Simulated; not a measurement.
**³⁷Cl NMR of the central transition in NaClO4**

Cell: a structure deposited in the COD, ions relaxed with PBE at fixed cell.

Space group Cmcm (No. 63); a = 7.0800, b = 6.4800, c = 7.0600 Å.

```csv
site,Wyckoff,site symmetry,x,y,z
Na,4c,m2m,0.5000,0.1615,0.2500
Cl,4c,m2m,0.5000,0.6632,0.2500
O5,8f,m..,0.5000,0.7966,0.0832
O9,8g,..m,0.1673,0.0308,0.2500
```

One atom of each set is listed; the run and its k-mesh use a cell of 12 atoms with edges of 4.80, 4.80, 7.06 Å.

Computed with an electronic-structure code: DFT, PBE, plane waves and PAW, scalar-relativistic, 420 eV cutoff, Γ-centred 5×5×3 k-points, Fermi–Dirac smearing 0.02 eV.

³⁷Cl has I = 3/2 and Q = -63.93 mb (Pyykkö 2018); at 14.1 T its Larmor frequency is ν₀ = 49.0 MHz. Only the quadrupole interaction is simulated: positions count from each site's isotropic chemical shift, and J coupling is left out, as are shift anisotropy and dipolar coupling, which fast spinning averages.

(1) Simulate the second-order pattern (fast magic-angle spinning, Gaussian broadening 0.08 kHz) of site Cl (4 O at 1.46 Å).

## Answers

(1) The calculation gives C_Q = -1.28 MHz and η = 0.47, so ν_Q = 0.638 MHz and the centre of gravity lies at -18.2 ppm (-0.890 kHz).

```json
{"offset (kHz)": "-2.264", "height": "0"}
{"offset (kHz)": "-2.205", "height": "1"}
{"offset (kHz)": "-2.145", "height": "5"}
{"offset (kHz)": "-2.086", "height": "9"}
{"offset (kHz)": "-2.027", "height": "9"}
{"offset (kHz)": "-1.968", "height": "9"}
{"offset (kHz)": "-1.908", "height": "9"}
{"offset (kHz)": "-1.849", "height": "10"}
{"offset (kHz)": "-1.790", "height": "10"}
{"offset (kHz)": "-1.730", "height": "11"}
{"offset (kHz)": "-1.671", "height": "21"}
{"offset (kHz)": "-1.612", "height": "31"}
{"offset (kHz)": "-1.552", "height": "34"}
{"offset (kHz)": "-1.493", "height": "36"}
{"offset (kHz)": "-1.434", "height": "39"}
{"offset (kHz)": "-1.374", "height": "42"}
{"offset (kHz)": "-1.315", "height": "48"}
{"offset (kHz)": "-1.256", "height": "62"}
{"offset (kHz)": "-1.196", "height": "98"}
{"offset (kHz)": "-1.137", "height": "100"}
{"offset (kHz)": "-1.078", "height": "81"}
{"offset (kHz)": "-1.018", "height": "74"}
{"offset (kHz)": "-0.959", "height": "71"}
{"offset (kHz)": "-0.900", "height": "70"}
{"offset (kHz)": "-0.841", "height": "71"}
{"offset (kHz)": "-0.781", "height": "75"}
{"offset (kHz)": "-0.722", "height": "83"}
{"offset (kHz)": "-0.663", "height": "100"}
{"offset (kHz)": "-0.603", "height": "96"}
{"offset (kHz)": "-0.544", "height": "77"}
{"offset (kHz)": "-0.485", "height": "67"}
{"offset (kHz)": "-0.425", "height": "61"}
{"offset (kHz)": "-0.366", "height": "56"}
{"offset (kHz)": "-0.307", "height": "53"}
{"offset (kHz)": "-0.247", "height": "49"}
{"offset (kHz)": "-0.188", "height": "47"}
{"offset (kHz)": "-0.129", "height": "39"}
{"offset (kHz)": "-0.069", "height": "15"}
{"offset (kHz)": "-0.010", "height": "1"}
{"offset (kHz)": "0.049", "height": "0"}
```

The database positions were far from equilibrium, so the relaxed structure may not be the compound's real one.

The run behind this (12 atoms in its input) took 55 s of wall time on one thread of Arm Neoverse V2. Command: `dft run input.yaml --threads 1 --pin off --max-ram 2560MiB --backend cpu --events-out ev --progress --plain --runs-dir out`. The host was shared with other jobs. The program was a development build.
